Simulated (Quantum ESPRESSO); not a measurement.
# Computed records: Al2ZnSiN4 (made-up cell), Si4Ge3 (made-up cell, one site empty)

Computed with Quantum ESPRESSO 7.5. Calculation on a made-up crystal cell, not a measurement: periodic Kohn-Sham density functional theory in plane waves with PseudoDojo standard norm-conserving scalar-relativistic pseudopotentials, each functional with its own files (v0.5 for PBE, v0.4.1 for LDA and PBEsol), no spin polarisation, no spin-orbit coupling, atoms not relaxed, stress positive in tension, energies less a fixed whole-eV offset for each atom's element; levels are Kohn-Sham levels at fractions of this cell's reciprocal vectors, counted from the reference band (half the neutral cell's valence electrons, rounded up) at Gamma; error bars cover cutoff and k-mesh only, not smearing or the files; added strain carries the atoms with the cell, and shear is the tensor component; each bar is the largest change over components, and at least 0.002 eV, 0.002 eV per angstrom or 0.02 GPa; energies are for the whole cell, and the offsets were chosen from early runs and are not element reference energies.

Common to all runs: lattice type zincblende/diamond; functional pbe; scf tolerance 1e-07 eV; electrons removed 0.

```yaml
- entry: 1
  formula: Al2ZnSiN4
  kind: "made-up cell"
  unstrained_structure:
    cell_angstrom:
      - [4.3048, -0.0091, 0.0243]
      - [-0.0091, 4.2556, 0.0015]
      - [0.0243, 0.0015, 4.3437]
    atoms_fractional:
      - [Al, -0.00237, -0.01025, 0.00114]
      - [Al, -0.00266, 0.49859, 0.50632]
      - [Si, 0.49703, 0.00034, 0.5063]
      - [Zn, 0.49895, 0.50917, -0.00136]
      - ["N", 0.24509, 0.25291, 0.23189]
      - ["N", 0.25505, 0.7566, 0.75875]
      - ["N", 0.76206, 0.25851, 0.75113]
      - ["N", 0.75074, 0.74728, 0.2605]
  given:
    "cutoff [eV]": 1143
    "fermi_dirac_smearing [eV]": 0.025
    added_strain_kind: uniform
    added_strain: -0.008
    k_mesh: "4 x 4 x 4, shifted by half a step"
    structure_shown: "before the added strain of -0.008"
    atom_site: [1, 2, 3, 4, 5, 6, 7, 8]
    "atom_energy_offset [eV]": [-64, -64, -115, -5687, -283, -283, -283, -283]
  results:
    "free_energy_less_offsets [eV]": -3.1
    "smearing_term_minus_ts [eV]": 0.0
    scf_iterations: 11
    "pressure [GPa]": 21.54
    "stress_xx [GPa]": -21.05
    "stress_yy [GPa]": -23.48
    "stress_zz [GPa]": -20.08
    "stress_yz [GPa]": 3.234
    "stress_xz [GPa]": 4.145
    "stress_xy [GPa]": -1.615
    force_site: [1, 2, 3, 4, 5, 6, 7, 8]
    "force_x [eV/angstrom]": [-0.4279, 1.333, 0.3729, 0.9083, -0.03979, -0.6135, -1.279, -0.2535]
    "force_y [eV/angstrom]": [0.9776, 0.4552, 0.5956, -0.4378, -2.762, 2.18, -3.765, 2.757]
    "force_z [eV/angstrom]": [0.2748, -0.9856, -0.6546, 0.2052, 4.375, -3.972, -1.779, 2.535]
    "error_bar_energy [eV]": 0.002747
    "error_bar_stress [GPa]": 0.02
    "error_bar_force [eV/angstrom]": 0.002
    error_bars_from: "tighter rerun of a related cell"
- entry: 2
  formula: Al2ZnSiN4
  kind: "made-up cell"
  unstrained_structure:
    cell_angstrom:
      - [4.3048, -0.0091, 0.0243]
      - [-0.0091, 4.2556, 0.0015]
      - [0.0243, 0.0015, 4.3437]
    atoms_fractional:
      - [Al, -0.00237, -0.01025, 0.00114]
      - [Al, -0.00266, 0.49859, 0.50632]
      - [Si, 0.49703, 0.00034, 0.5063]
      - [Zn, 0.49895, 0.50917, -0.00136]
      - ["N", 0.24509, 0.25291, 0.23189]
      - ["N", 0.25505, 0.7566, 0.75875]
      - ["N", 0.76206, 0.25851, 0.75113]
      - ["N", 0.75074, 0.74728, 0.2605]
  given:
    "cutoff [eV]": 1143
    "fermi_dirac_smearing [eV]": 0.025
    added_strain_kind: uniform
    added_strain: -0.0017
    k_mesh: "4 x 4 x 4, shifted by half a step"
    structure_shown: "before the added strain of -0.0017"
    atom_site: [1, 2, 3, 4, 5, 6, 7, 8]
    "atom_energy_offset [eV]": [-64, -64, -115, -5687, -283, -283, -283, -283]
  results:
    "free_energy_less_offsets [eV]": -3.275
    "smearing_term_minus_ts [eV]": 0.0
    scf_iterations: 11
    "pressure [GPa]": 16.49
    "stress_xx [GPa]": -15.99
    "stress_yy [GPa]": -18.46
    "stress_zz [GPa]": -15.04
    "stress_yz [GPa]": 2.944
    "stress_xz [GPa]": 3.814
    "stress_xy [GPa]": -1.476
    force_site: [1, 2, 3, 4, 5, 6, 7, 8]
    "force_x [eV/angstrom]": [-0.3839, 1.247, 0.3693, 0.8577, -0.04514, -0.5818, -1.223, -0.2405]
    "force_y [eV/angstrom]": [0.9595, 0.4195, 0.5391, -0.4292, -2.671, 2.132, -3.632, 2.682]
    "force_z [eV/angstrom]": [0.2722, -0.952, -0.626, 0.2045, 4.235, -3.842, -1.749, 2.457]
    "error_bar_energy [eV]": 0.002747
    "error_bar_stress [GPa]": 0.02
    "error_bar_force [eV/angstrom]": 0.002
    error_bars_from: "tighter rerun of a related cell"
- entry: 3
  formula: Al2ZnSiN4
  kind: "made-up cell"
  unstrained_structure:
    cell_angstrom:
      - [4.3048, -0.0091, 0.0243]
      - [-0.0091, 4.2556, 0.0015]
      - [0.0243, 0.0015, 4.3437]
    atoms_fractional:
      - [Al, -0.00237, -0.01025, 0.00114]
      - [Al, -0.00266, 0.49859, 0.50632]
      - [Si, 0.49703, 0.00034, 0.5063]
      - [Zn, 0.49895, 0.50917, -0.00136]
      - ["N", 0.24509, 0.25291, 0.23189]
      - ["N", 0.25505, 0.7566, 0.75875]
      - ["N", 0.76206, 0.25851, 0.75113]
      - ["N", 0.75074, 0.74728, 0.2605]
  given:
    "cutoff [eV]": 1143
    "fermi_dirac_smearing [eV]": 0.025
    added_strain_kind: uniform
    added_strain: 0.0222
    k_mesh: "4 x 4 x 4, shifted by half a step"
    structure_shown: "before the added strain of 0.0222"
    atom_site: [1, 2, 3, 4, 5, 6, 7, 8]
    "atom_energy_offset [eV]": [-64, -64, -115, -5687, -283, -283, -283, -283]
  results:
    "free_energy_less_offsets [eV]": -3.569
    "smearing_term_minus_ts [eV]": 0.0
    scf_iterations: 13
    "pressure [GPa]": 0.6104
    "stress_xx [GPa]": -0.05016
    "stress_yy [GPa]": -2.616
    "stress_zz [GPa]": 0.8352
    "stress_yz [GPa]": 1.989
    "stress_xz [GPa]": 2.704
    "stress_xy [GPa]": -0.9886
    force_site: [1, 2, 3, 4, 5, 6, 7, 8]
    "force_x [eV/angstrom]": [-0.2422, 0.9566, 0.3486, 0.686, -0.0705, -0.4836, -1.014, -0.1806]
    "force_y [eV/angstrom]": [0.8972, 0.2946, 0.3525, -0.4019, -2.347, 1.951, -3.162, 2.415]
    "force_z [eV/angstrom]": [0.263, -0.8256, -0.5284, 0.2013, 3.74, -3.389, -1.633, 2.171]
    "error_bar_energy [eV]": 0.002747
    "error_bar_stress [GPa]": 0.02
    "error_bar_force [eV/angstrom]": 0.002
    error_bars_from: "tighter rerun of a related cell"
- entry: 4
  formula: Al2ZnSiN4
  kind: "made-up cell"
  unstrained_structure:
    cell_angstrom:
      - [4.3048, -0.0091, 0.0243]
      - [-0.0091, 4.2556, 0.0015]
      - [0.0243, 0.0015, 4.3437]
    atoms_fractional:
      - [Al, -0.00237, -0.01025, 0.00114]
      - [Al, -0.00266, 0.49859, 0.50632]
      - [Si, 0.49703, 0.00034, 0.5063]
      - [Zn, 0.49895, 0.50917, -0.00136]
      - ["N", 0.24509, 0.25291, 0.23189]
      - ["N", 0.25505, 0.7566, 0.75875]
      - ["N", 0.76206, 0.25851, 0.75113]
      - ["N", 0.75074, 0.74728, 0.2605]
  given:
    "cutoff [eV]": 1143
    "fermi_dirac_smearing [eV]": 0.025
    added_strain_kind: uniform
    added_strain: 0.0249
    k_mesh: "4 x 4 x 4, shifted by half a step"
    structure_shown: "before the added strain of 0.0249"
    atom_site: [1, 2, 3, 4, 5, 6, 7, 8]
    "atom_energy_offset [eV]": [-64, -64, -115, -5687, -283, -283, -283, -283]
  results:
    "free_energy_less_offsets [eV]": -3.569
    "smearing_term_minus_ts [eV]": 0.0
    scf_iterations: 13
    "pressure [GPa]": -0.8974
    "stress_xx [GPa]": 1.461
    "stress_yy [GPa]": -1.109
    "stress_zz [GPa]": 2.341
    "stress_yz [GPa]": 1.898
    "stress_xz [GPa]": 2.595
    "stress_xy [GPa]": -0.9413
    force_site: [1, 2, 3, 4, 5, 6, 7, 8]
    "force_x [eV/angstrom]": [-0.2262, 0.9279, 0.3465, 0.669, -0.07524, -0.4745, -0.9922, -0.1753]
    "force_y [eV/angstrom]": [0.8898, 0.2796, 0.3348, -0.3985, -2.313, 1.933, -3.112, 2.387]
    "force_z [eV/angstrom]": [0.2613, -0.8135, -0.5187, 0.2008, 3.688, -3.339, -1.618, 2.139]
    "error_bar_energy [eV]": 0.002747
    "error_bar_stress [GPa]": 0.02
    "error_bar_force [eV/angstrom]": 0.002
    error_bars_from: "tighter rerun of a related cell"
- entry: 5
  formula: Si4Ge3
  kind: "made-up cell, one site empty"
  unstrained_structure:
    cell_angstrom:
      - [5.3067, 0.0074, 0.0641]
      - [0.0074, 5.3931, 0.0651]
      - [0.0641, 0.0651, 5.4122]
    atoms_fractional:
      - [Ge, -0.00772, 0.01697, 0.00979]
      - [Si, 0.01263, 0.49483, 0.49342]
      - [Ge, 0.5006, 0.00277, 0.49544]
      - [Si, 0.52145, 0.48412, -0.00681]
      - [Si, 0.26525, 0.74079, 0.75534]
      - [Ge, 0.76398, 0.25367, 0.73998]
      - [Si, 0.75006, 0.74776, 0.25951]
  given:
    empty_site: 5
    "cutoff [eV]": 1061
    "fermi_dirac_smearing [eV]": 0.1
    added_strain_kind: "shear xy"
    added_strain: -0.0156
    k_mesh: "6 x 6 x 6, shifted by half a step"
    structure_shown: "before the added strain of -0.0156"
    atom_site: [1, 2, 3, 4, 6, 7, 8]
    "atom_energy_offset [eV]": [-2430, -115, -2430, -115, -115, -2430, -115]
  results:
    "free_energy_less_offsets [eV]": 0.9936
    "smearing_term_minus_ts [eV]": -0.0749
    scf_iterations: 10
    "pressure [GPa]": 5.302
    "stress_xx [GPa]": -6.402
    "stress_yy [GPa]": -4.34
    "stress_zz [GPa]": -5.164
    "stress_yz [GPa]": 3.345
    "stress_xz [GPa]": 3.417
    "stress_xy [GPa]": -1.62
    force_site: [1, 2, 3, 4, 6, 7, 8]
    "force_x [eV/angstrom]": [2.069, 1.357, -0.6451, -1.095, -1.078, -0.5975, -0.01038]
    "force_y [eV/angstrom]": [-0.7735, 1.079, 0.5486, 0.9684, -0.3026, -0.4511, -1.069]
    "force_z [eV/angstrom]": [0.223, -0.9832, -0.7121, 1.085, 0.6673, -0.1517, -0.1282]
    "fermi_level [eV]": -0.6119
    reference_band: 29
    level_k_point: [Gamma, "(1/2,1/2,1/2)", "(0.15,0,0)", "(0,0.15,0)", "(0,0,0.15)"]
    "next_band_up [eV]": [0.1449, 0.5701, 0.1609, 0.2065, 0.1972]
    "error_bar_energy [eV]": 0.009485
    "error_bar_stress [GPa]": 0.03261
    "error_bar_force [eV/angstrom]": 0.007832
    "error_bar_next_band_up [eV]": 0.002
    "error_bar_fermi_level [eV]": 0.01753
    error_bars_from: "tighter rerun of a related cell"
- entry: 6
  formula: Si4Ge3
  kind: "made-up cell, one site empty"
  unstrained_structure:
    cell_angstrom:
      - [5.3067, 0.0074, 0.0641]
      - [0.0074, 5.3931, 0.0651]
      - [0.0641, 0.0651, 5.4122]
    atoms_fractional:
      - [Ge, -0.00772, 0.01697, 0.00979]
      - [Si, 0.01263, 0.49483, 0.49342]
      - [Ge, 0.5006, 0.00277, 0.49544]
      - [Si, 0.52145, 0.48412, -0.00681]
      - [Si, 0.26525, 0.74079, 0.75534]
      - [Ge, 0.76398, 0.25367, 0.73998]
      - [Si, 0.75006, 0.74776, 0.25951]
  given:
    empty_site: 5
    "cutoff [eV]": 1061
    "fermi_dirac_smearing [eV]": 0.1
    added_strain_kind: "shear xy"
    added_strain: -0.0081
    k_mesh: "6 x 6 x 6, shifted by half a step"
    structure_shown: "before the added strain of -0.0081"
    atom_site: [1, 2, 3, 4, 6, 7, 8]
    "atom_energy_offset [eV]": [-2430, -115, -2430, -115, -115, -2430, -115]
  results:
    "free_energy_less_offsets [eV]": 0.9782
    "smearing_term_minus_ts [eV]": -0.07468
    scf_iterations: 10
    "pressure [GPa]": 5.272
    "stress_xx [GPa]": -6.381
    "stress_yy [GPa]": -4.293
    "stress_zz [GPa]": -5.144
    "stress_yz [GPa]": 3.251
    "stress_xz [GPa]": 3.321
    "stress_xy [GPa]": -0.4253
    force_site: [1, 2, 3, 4, 6, 7, 8]
    "force_x [eV/angstrom]": [2.031, 1.377, -0.7206, -1.068, -1.081, -0.5689, 0.02924]
    "force_y [eV/angstrom]": [-0.9005, 0.9647, 0.6268, 1.044, -0.2518, -0.4322, -1.051]
    "force_z [eV/angstrom]": [0.3773, -0.8284, -0.539, 1.222, 0.5487, -0.4033, -0.3776]
    "fermi_level [eV]": -0.6211
    reference_band: 29
    level_k_point: [Gamma, "(1/2,1/2,1/2)", "(0.15,0,0)", "(0,0.15,0)", "(0,0,0.15)"]
    "next_band_up [eV]": [0.1321, 0.5827, 0.149, 0.2192, 0.2051]
    "error_bar_energy [eV]": 0.009485
    "error_bar_stress [GPa]": 0.03261
    "error_bar_force [eV/angstrom]": 0.007832
    "error_bar_next_band_up [eV]": 0.002
    "error_bar_fermi_level [eV]": 0.01753
    error_bars_from: "tighter rerun of a related cell"
- entry: 7
  formula: Si4Ge3
  kind: "made-up cell, one site empty"
  unstrained_structure:
    cell_angstrom:
      - [5.3067, 0.0074, 0.0641]
      - [0.0074, 5.3931, 0.0651]
      - [0.0641, 0.0651, 5.4122]
    atoms_fractional:
      - [Ge, -0.00772, 0.01697, 0.00979]
      - [Si, 0.01263, 0.49483, 0.49342]
      - [Ge, 0.5006, 0.00277, 0.49544]
      - [Si, 0.52145, 0.48412, -0.00681]
      - [Si, 0.26525, 0.74079, 0.75534]
      - [Ge, 0.76398, 0.25367, 0.73998]
      - [Si, 0.75006, 0.74776, 0.25951]
  given:
    empty_site: 5
    "cutoff [eV]": 1061
    "fermi_dirac_smearing [eV]": 0.1
    added_strain_kind: "shear xy"
    added_strain: -0.0019
    k_mesh: "6 x 6 x 6, shifted by half a step"
    structure_shown: "before the added strain of -0.0019"
    atom_site: [1, 2, 3, 4, 6, 7, 8]
    "atom_energy_offset [eV]": [-2430, -115, -2430, -115, -115, -2430, -115]
  results:
    "free_energy_less_offsets [eV]": 0.9786
    "smearing_term_minus_ts [eV]": -0.07465
    scf_iterations: 10
    "pressure [GPa]": 5.277
    "stress_xx [GPa]": -6.391
    "stress_yy [GPa]": -4.286
    "stress_zz [GPa]": -5.155
    "stress_yz [GPa]": 3.168
    "stress_xz [GPa]": 3.236
    "stress_xy [GPa]": 0.5668
    force_site: [1, 2, 3, 4, 6, 7, 8]
    "force_x [eV/angstrom]": [2.002, 1.396, -0.7877, -1.047, -1.084, -0.5435, 0.06372]
    "force_y [eV/angstrom]": [-1.005, 0.8684, 0.6927, 1.104, -0.2084, -0.4154, -1.037]
    "force_z [eV/angstrom]": [0.5067, -0.7022, -0.3968, 1.338, 0.4505, -0.6116, -0.5847]
    "fermi_level [eV]": -0.623
    reference_band: 29
    level_k_point: [Gamma, "(1/2,1/2,1/2)", "(0.15,0,0)", "(0,0.15,0)", "(0,0,0.15)"]
    "next_band_up [eV]": [0.1255, 0.5802, 0.1408, 0.2358, 0.2195]
    "error_bar_energy [eV]": 0.009485
    "error_bar_stress [GPa]": 0.03261
    "error_bar_force [eV/angstrom]": 0.007832
    "error_bar_next_band_up [eV]": 0.002
    "error_bar_fermi_level [eV]": 0.01753
    error_bars_from: "tighter rerun of a related cell"
- entry: 8
  formula: Si4Ge3
  kind: "made-up cell, one site empty"
  unstrained_structure:
    cell_angstrom:
      - [5.3067, 0.0074, 0.0641]
      - [0.0074, 5.3931, 0.0651]
      - [0.0641, 0.0651, 5.4122]
    atoms_fractional:
      - [Ge, -0.00772, 0.01697, 0.00979]
      - [Si, 0.01263, 0.49483, 0.49342]
      - [Ge, 0.5006, 0.00277, 0.49544]
      - [Si, 0.52145, 0.48412, -0.00681]
      - [Si, 0.26525, 0.74079, 0.75534]
      - [Ge, 0.76398, 0.25367, 0.73998]
      - [Si, 0.75006, 0.74776, 0.25951]
  given:
    empty_site: 5
    "cutoff [eV]": 1061
    "fermi_dirac_smearing [eV]": 0.1
    added_strain_kind: "shear xy"
    added_strain: 0.0051
    k_mesh: "6 x 6 x 6, shifted by half a step"
    structure_shown: "before the added strain of 0.0051"
    atom_site: [1, 2, 3, 4, 6, 7, 8]
    "atom_energy_offset [eV]": [-2430, -115, -2430, -115, -115, -2430, -115]
  results:
    "free_energy_less_offsets [eV]": 0.9941
    "smearing_term_minus_ts [eV]": -0.07483
    scf_iterations: 10
    "pressure [GPa]": 5.327
    "stress_xx [GPa]": -6.446
    "stress_yy [GPa]": -4.329
    "stress_zz [GPa]": -5.206
    "stress_yz [GPa]": 3.077
    "stress_xz [GPa]": 3.14
    "stress_xy [GPa]": 1.686
    force_site: [1, 2, 3, 4, 6, 7, 8]
    "force_x [eV/angstrom]": [1.973, 1.423, -0.8661, -1.025, -1.089, -0.5165, 0.09973]
    "force_y [eV/angstrom]": [-1.117, 0.7582, 0.7722, 1.17, -0.1627, -0.3974, -1.023]
    "force_z [eV/angstrom]": [0.6534, -0.5605, -0.2381, 1.47, 0.3402, -0.8457, -0.8195]
    "fermi_level [eV]": -0.6198
    reference_band: 29
    level_k_point: [Gamma, "(1/2,1/2,1/2)", "(0.15,0,0)", "(0,0.15,0)", "(0,0,0.15)"]
    "next_band_up [eV]": [0.1216, 0.5717, 0.134, 0.2603, 0.2424]
    "error_bar_energy [eV]": 0.009485
    "error_bar_stress [GPa]": 0.03261
    "error_bar_force [eV/angstrom]": 0.007832
    "error_bar_next_band_up [eV]": 0.002
    "error_bar_fermi_level [eV]": 0.01753
    error_bars_from: "tighter rerun of a related cell"
```
